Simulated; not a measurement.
AgI:
Space group P6₃mc (No. 186); a = b = 4.651 Å, c = 7.596 Å, α = β = 90.00°, γ = 120.00°

```csv
atom,site,symmetry,x,y,z
Ag,2b,3m.,0.3333,0.6667,0.0024
I,2b,3m.,0.3333,0.6667,0.3775
```

Relaxed with r²SCAN. r²SCAN (plane waves, PAW) gives a gap of 1.86 eV.

Task: What gap does HSE06 give on the same cell (PAW)?

Result: 2.53 eV, 0.67 eV more. The hybrid was solved on a coarser mesh and at special points; its gap is the smallest among all of these.

| k | v1 r²SCAN | c1 r²SCAN | v1 HSE06 | c1 HSE06 |
|---|---|---|---|---|
| Γ | 0.00 | 1.86 | 0.00 | 2.53 |
| A | -0.34 | 3.13 | ___ | ___ |
| K | -1.24 | 4.76 | ___ | ___ |
| H | -1.07 | 4.41 | -1.12 | 5.16 |
| M | -0.68 | 3.80 | ___ | ___ |
| L | -1.17 | 3.71 | ___ | ___ |

Task: Top valence (v1) and lowest conduction level (c1) in eV from each method's valence maximum (which need not be a listed point): supply the withheld HSE06 values.

Result: 
- K, v1 HSE06: -1.34
- K, c1 HSE06: 5.49
- M, v1 HSE06: -0.72
- M, c1 HSE06: 4.53
- L, v1 HSE06: -1.23
- L, c1 HSE06: 4.43
- A, v1 HSE06: -0.36
- A, c1 HSE06: 3.83

Cost on shared cores: the r²SCAN run (SCF on a 7×7×4 mesh, then bands and DOS) about 80 core-seconds (a rough figure), the HSE06 run (SCF on 5×5×3, then a few points) roughly 3 core-minutes; the tasks are unlike.

Space group P6_3mc (wurtzite). Symmetry was held in the r²SCAN relaxation; of distortions, only those at the zone centre were tested. The run is not spin-polarised. Scalar-relativistic: spin–orbit coupling is off unless named, which matters more the heavier the elements.

Potentials: the later of the program's two PAW sets.
